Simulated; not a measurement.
ZrCu (CsCl type), relaxed and computed with several functionals (plane waves, PAW).

```json
[
 {"functional": "r²SCAN", "a (Å)": "3.254", "ΔH_f (eV/atom)": "-0.10", "B₀ by P(V) fit (GPa)": "125", "K_Hill (GPa)": "126", "G_Hill (GPa)": "27.4", "highest Γ mode, no LO–TO term (cm⁻¹)": "157", "Θ_D (K)": "250"},
 {"functional": "LDA", "a (Å)": "?", "ΔH_f (eV/atom)": "?", "B₀ by P(V) fit (GPa)": "?", "K_Hill (GPa)": "?", "G_Hill (GPa)": "?", "highest Γ mode, no LO–TO term (cm⁻¹)": "?", "Θ_D (K)": "?"},
 {"functional": "PBEsol", "a (Å)": "3.224", "ΔH_f (eV/atom)": "-0.11", "B₀ by P(V) fit (GPa)": "131", "K_Hill (GPa)": "131", "G_Hill (GPa)": "28.8", "highest Γ mode, no LO–TO term (cm⁻¹)": "161", "Θ_D (K)": "255"}
]
```

Problem. Fill in the missing entries.

Solution. 
- LDA, a (Å): 3.192
- LDA, ΔH_f (eV/atom): -0.11
- LDA, B₀ by P(V) fit (GPa): 141
- LDA, K_Hill (GPa): 141
- LDA, G_Hill (GPa): 28.8
- LDA, highest Γ mode, no LO–TO term (cm⁻¹): 164
- LDA, Θ_D (K): 254

Standing as an ambient phase not checked: ZrCu, CsCl type. All cells were relaxed under the symmetry of their starts (and spin orders); stability against distortions was not tested throughout. Rows with no word on spin ran without spin polarisation. Scalar-relativistic: spin–orbit coupling is off unless named, which matters more the heavier the elements.

Potentials: the later of the program's two PAW sets.

The program is a plane-wave DFT code.

Formation energies count from the lowest solids of the elements computed at the same level, not from gases.
